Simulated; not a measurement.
WN$_{4}$Si$_{2}$:
```xyz
7
Lattice="2.9140 0.0000 0.0000 -1.4570 2.5236 0.0000 0.0000 0.0000 40.0000" Properties=species:S:1:pos:R:3 pbc="T T F"
N      0.0000     1.6824    16.4934
Si     1.4570     0.8412    16.9979
N      1.4570     0.8412    18.7457
W      0.0000     0.0000    20.0000
N      1.4570     0.8412    21.2543
Si     1.4570     0.8412    23.0021
N      0.0000     1.6824    23.5066
```
The layer is periodic in x and y and isolated along z.

Relaxed with PBE. Special points in fractions of this cell's reciprocal vectors: Γ (0.000, 0.000, 0.000); M (0.500, 0.000, 0.000); K (0.333, 0.333, 0.000).

Question: List the band energies nearest the valence-band maximum at these points for PBE (plane waves, PAW).

Answer: In eV from the valence-band maximum; about four levels below and three above (degenerate sets whole), none deeper than 8.9 eV; points with the same levels are listed once.

```csv
k,below,above
Γ,-2.77 -2.77 -2.63 0.00,2.89 2.89 3.56
M,-3.04 -2.31 -2.20 -1.26,2.22 2.71 4.02
K,-3.40 -2.79 -2.50 -0.30,2.05 4.61 5.07
```

Space group P-6m2 (MA2Z4 (prismatic core, outer Z over the empty site)-type). The layer was typed in or built on a layer type; whether it exists free-standing was not checked. Symmetry was held in the PBE relaxation; its stability against distortions is not shown here. The run is not spin-polarised. Scalar-relativistic: spin–orbit coupling is off unless named, which matters more the heavier the elements.

Potentials: the later of the program's two PAW sets.
